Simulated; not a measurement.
Nb$_{2}$NO$_{2}$:
```
CELL_PARAMETERS angstrom
      2.97536     0.00000     0.00000
     -1.48768     2.57674     0.00000
      0.00000     0.00000    36.00000
ATOMIC_POSITIONS crystal
  O  0.00000 0.00000 0.42984
  Nb 0.66667 0.33333 0.46142
  N  0.00000 0.00000 0.50000
  Nb 0.33333 0.66667 0.53858
  O  0.00000 0.00000 0.57016
```
The layer is periodic in x and y and isolated along z.

Relaxed with r²SCAN+D4. Special points in fractions of this cell's reciprocal vectors: Γ (0.000, 0.000, 0.000); M (0.500, 0.000, 0.000); K (0.333, 0.333, 0.000).

Q: List the band energies nearest the Fermi level at these points for DFT-r²SCAN+D4 with PAW potentials.

A: In eV from the Fermi level; about four levels below and three above (degenerate sets whole), none deeper than 8.9 eV; points with the same levels are listed once.

```tsv
k	below	above
Γ	-5.17 -5.17 -4.09 -4.09 -2.71	0.58 0.81 0.81
M	-4.78 -3.59 -2.97 -1.16	0.44 3.06 3.28
K	-4.16 -4.16 -3.45 -0.51 -0.51	2.08 2.08 3.84
```

Space group P-3m1 (M2XT2 MXene (hcp sites)-type). The layer was typed in or built on a layer type; whether it exists free-standing was not checked. The r²SCAN+D4 relaxation kept the symmetry of its start; whether a distortion lowers the energy is not shown. The workflow began spin-polarised and lost its moments. Spin–orbit coupling is left out wherever it is not named.

Potentials: the later of the program's two PAW sets.
